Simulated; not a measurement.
V3Si (A15, Cr3Si type): values from a third-order Birch-Murnaghan fit to a volume scan beside measured ones. Computed values: r2SCAN (plane waves to 500 eV, PAW, scalar-relativistic). Relaxed V3Si ends ferromagnetic. V3Si was relaxed with its symmetry unable to fall. The magnetic order is the one the run started from; other orders were not tried.

| quantity | reference | kind |
|---|---|---|
| Lattice constant a (Å) | 4.7243 | measured, room temperature or unstated |
| Bulk modulus B₀ (GPa) | 171 | measured, room temperature or unstated |

References as given in: Zeng, Lingyong, Zhou, Huawei, Du, Hong et al., (2023), arXiv:2309.11055; Z. W. Lu, Barry M. Klein, Physical Review Letters (1997), arXiv:cond-mat/9704251. Values not taken to low temperature hold thermal and zero-point shifts that a static calculation lacks, so small differences there are no errors of the method.

Q: What does r2SCAN give, and how far is that from the reference?

A: 
```json
[
 {"quantity": "Lattice constant a (Å)", "r2SCAN": "4.678", "difference": "-1.0 %"},
 {"quantity": "Bulk modulus B₀ (GPa)", "r2SCAN": "205", "difference": "+19.9 %"}
]
```



(A scan under strain: stresses follow from slopes of the energy per volume, elastic moduli from its curvatures.)
